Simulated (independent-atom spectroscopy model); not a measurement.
Calculated: angle-resolved photoelectron peak ratio of a uniform film on a substrate, with effective attenuation lengths from TPP-2M inelastic mean free paths (nominal band gaps) corrected for elastic scattering by the single-scattering albedo, Dirac-Hartree-Slater cross sections, magic-angle geometry in the dipole approximation. Angles are from the surface normal. Film Rh (11.19 g/cm³) on Si (2.33 g/cm³), photon energy 1486.7 eV, peaks Rh 3d5/2 (film) and Si 2s (substrate).

Attenuation lengths: 1.28 nm for the film peak in the film, 1.42 nm for the substrate peak in the film and 2.75 nm in the substrate.

Question: The model is R = R∞·[1 − exp(−d/(L_f cos θ))]/exp(−d/(L_s cos θ)), with L_f and L_s the lengths of the film and substrate peaks in the film, and R∞ = 5.245 the ratio of the two bulk signals. How thick is the film?

```tsv
emission angle (°)	film/substrate ratio
0	45.6
10	47.4
20	53.4
30	66.4
40	94.9
45	122
50	170
55	261
```

Answer: d = 3.2 nm. At normal emission 1 − exp(−d/L_f) = 0.918 and exp(−d/L_s) = 0.106, which gives R ≈ 45.6.
